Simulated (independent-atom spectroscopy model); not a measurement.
## Angle-resolved photoemission from 4.8 nm TiN on SiC

Model calculation of the angle-resolved photoelectron peak ratio of a uniform film on a substrate, with effective attenuation lengths from TPP-2M inelastic mean free paths (nominal band gaps) corrected for elastic scattering by the single-scattering albedo, Dirac-Hartree-Slater cross sections, magic-angle geometry in the dipole approximation. Angles are from the surface normal. Film TiN (4.6 g/cm³) on SiC (3.21 g/cm³), photon energy 1486.7 eV, peaks Ti 2p3/2 (film) and C 1s (substrate).

Attenuation lengths: 1.73 nm for the film peak in the film, 1.98 nm for the substrate peak in the film and 2.32 nm in the substrate.

The ratio is R = R∞·[1 − exp(−d/(L_f cos θ))]/exp(−d/(L_s cos θ)), with L_f and L_s the first two lengths and R∞ = 3.562 the ratio of the bulk signals, which holds the third.

```csv
emission angle (°),film/substrate ratio
0,37.9
10,39.5
20,44.8
30,56.5
40,82.7
45,108
50,154
55,244
```
